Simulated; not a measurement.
CdO (rock salt, Fm-3m) under volume change, HSE06 (plane waves, PAW), scaled uniformly.

| V (Å³/atom) | E − E(relaxed) (meV/atom) | P (GPa) | gap on the k-mesh (eV) |
|---|---|---|---|
| 11.852 | ? | ? | ? |
| 12.243 | 23.9 | 10.36 | 1.07 |
| 12.634 | ? | ? | ? |
| 13.025 | 0.0 | -0.01 | 0.90 |
| 13.415 | 5.1 | -4.00 | 0.82 |
| 13.806 | 19.0 | -7.38 | 0.74 |
| 14.197 | 40.6 | -10.22 | 0.67 |

Task: Fill in the missing entries.

Result: 
- 12.634, E − E(relaxed) (meV/atom): 5.7
- 12.634, P (GPa): 4.74
- 12.634, gap on the k-mesh (eV): 0.98
- 11.852, E − E(relaxed) (meV/atom): 57.2
- 11.852, P (GPa): 17.06
- 11.852, gap on the k-mesh (eV): 1.15

Task: What does a third-order Birch–Murnaghan fit give for V₀, B₀ and B′?

Result: V₀ = 13.02 Å³/atom, B₀ = 145 GPa, B′ = 4.7.

Task: How does the gap respond to pressure near equilibrium?

Result: dE_g/d ln V ≈ -2.7 eV, so dE_g/dP = −(dE_g/d ln V)/B₀ ≈ 18 meV/GPa (for the gap sampled on this mesh).

The HSE06 relaxation kept the symmetry of its start. Spin–orbit coupling is left out wherever it is not named.

Potentials: the later of the program's two PAW sets.
